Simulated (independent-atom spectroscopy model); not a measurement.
**X-ray reflectivity of ZrN / Nb₂O₅ / CuO / MgO**

Calculated: specular X-ray reflectivity by Parratt recursion with Névot-Croce roughness and Henke factors; no beam divergence or background; θ is the grazing angle of incidence, not 2θ. Photon energy 10000 eV; layers from the top.

```
layer  density (g/cm³)  thickness (nm)  roughness of its top (nm)
  ZrN             6.23            6.92                       0.59
Nb₂O₅             4.39            29.5                       0.81
  CuO             5.68            24.3                       0.89
  MgO             3.58       substrate                       0.11
```

| θ (°) | log₁₀ R |
| --- | --- |
| 0.06 | -0.01 |
| 0.07 | -0.01 |
| 0.08 | -0.01 |
| 0.09 | -0.01 |
| 0.1 | -0.01 |
| 0.11 | -0.01 |
| 0.12 | -0.02 |
| 0.13 | -0.02 |
| 0.14 | -0.02 |
| 0.15 | -0.02 |
| 0.16 | -0.02 |
| 0.17 | -0.03 |
| 0.18 | -0.03 |
| 0.19 | -0.03 |
| 0.2 | -0.04 |
| 0.21 | -0.04 |
| 0.22 | -0.05 |
| 0.23 | -0.08 |
| 0.24 | -0.19 |
| 0.25 | -0.39 |
| 0.26 | -0.22 |
| 0.27 | -0.44 |
| 0.28 | -0.86 |
| 0.29 | -0.65 |
| 0.3 | -0.68 |
| 0.31 | -0.71 |
| 0.32 | -0.71 |
| 0.33 | -0.88 |
| 0.34 | -1.22 |
| 0.35 | -1.27 |
| 0.36 | -1.09 |
| 0.37 | -1.09 |
| 0.38 | -1.23 |
| 0.39 | -1.37 |
| 0.4 | -1.39 |
| 0.41 | -1.45 |
| 0.42 | -1.65 |
| 0.43 | -1.96 |
| 0.44 | -1.92 |
| 0.45 | -1.71 |
| 0.46 | -1.67 |
| 0.47 | -1.82 |
| 0.48 | -2.13 |
| 0.49 | -2.38 |
| 0.5 | -2.32 |
| 0.51 | -2.30 |
| 0.52 | -2.48 |
| 0.53 | -2.73 |
| 0.54 | -2.60 |
| 0.55 | -2.38 |
| 0.56 | -2.35 |
| 0.57 | -2.56 |
| 0.58 | -3.10 |
| 0.59 | -3.41 |
| 0.6 | -2.86 |
| 0.61 | -2.65 |
| 0.62 | -2.70 |
| 0.63 | -2.92 |
| 0.64 | -3.02 |
| 0.65 | -2.85 |

The reflectivity stays below one half from 0.27° on. Away from its ends the grid shows 8 minima deeper than 0.02 in log₁₀ R, and log₁₀ R is -2.9 at 0.65°.
